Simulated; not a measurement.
Sn3Te2Se:
```cif
data_SeSn3Te2
_chemical_formula_sum 'Sn3 Te2 Se1'
_space_group_name_H-M_alt 'P-3m1'
_space_group_IT_number 164
_space_group_name_Hall '-P 3 2"'
_cell_length_a 4.37214
_cell_length_b 4.37214
_cell_length_c 10.65247
_cell_angle_alpha 90.000
_cell_angle_beta 90.000
_cell_angle_gamma 120.000
loop_
_atom_site_label
_atom_site_type_symbol
_atom_site_symmetry_multiplicity
_atom_site_Wyckoff_symbol
_atom_site_fract_x
_atom_site_fract_y
_atom_site_fract_z
_atom_site_occupancy
Sn1 Sn 1 b 0.00000 0.00000 0.50000 1
Sn2 Sn 2 d 0.33333 0.66667 0.15150 1
Te1 Te 2 d 0.66667 0.33333 0.32562 1
Se1 Se 1 a 0.00000 0.00000 0.00000 1
```

The unnamed program at the PBEsol level (PAW) gives no gap without spin–orbit coupling.

Task: What happens when spin–orbit coupling is switched on?

Result: A gap of about 0.20 eV opens (the smaller of those on the k-mesh and on the standard path; no search for the edges was made).

The workflow started from a Materials Project entry (that database holds measured and hypothetical structures alike); the Crystallography Open Database copy checked does not list it. Its standing as an ambient phase is unchecked. The cell was relaxed with PBEsol under the symmetry of its start; of distortions, only those at the zone centre were tested.

Potentials: the later of the program's two PAW sets.
